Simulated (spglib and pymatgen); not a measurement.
```cif
data_As4Nb4
_chemical_formula_sum 'Nb4 As4'
_space_group_name_H-M_alt 'I41md'
_space_group_IT_number 109
_space_group_name_Hall 'I 4bw -2'
_cell_length_a 3.46654
_cell_length_b 3.46654
_cell_length_c 11.81006
_cell_angle_alpha 90.000
_cell_angle_beta 90.000
_cell_angle_gamma 90.000
loop_
_atom_site_label
_atom_site_type_symbol
_atom_site_symmetry_multiplicity
_atom_site_Wyckoff_symbol
_atom_site_fract_x
_atom_site_fract_y
_atom_site_fract_z
_atom_site_occupancy
Nb1 Nb 4 a 0.00000 0.00000 0.24972 1
As1 As 4 a 0.00000 0.00000 0.66728 1
```

Task: Do the factor-group analysis of the Γ-point phonons.

Result: Point group 4mm, 4 atoms in the primitive cell, 12 modes. Γ = 2A1 + 2B1 + 4E. Acoustic: A1 + E. IR active: A1 + 3E. Raman active: A1 + 2B1 + 3E. Silent: none. (Labels as in phonopy's character tables, standard setting.)

The structure is the DFT-relaxed one (GGA, GGA+U or r2SCAN) of Materials Project entry mp-2059. By spglib and pymatgen, symprec 0.01 Å.
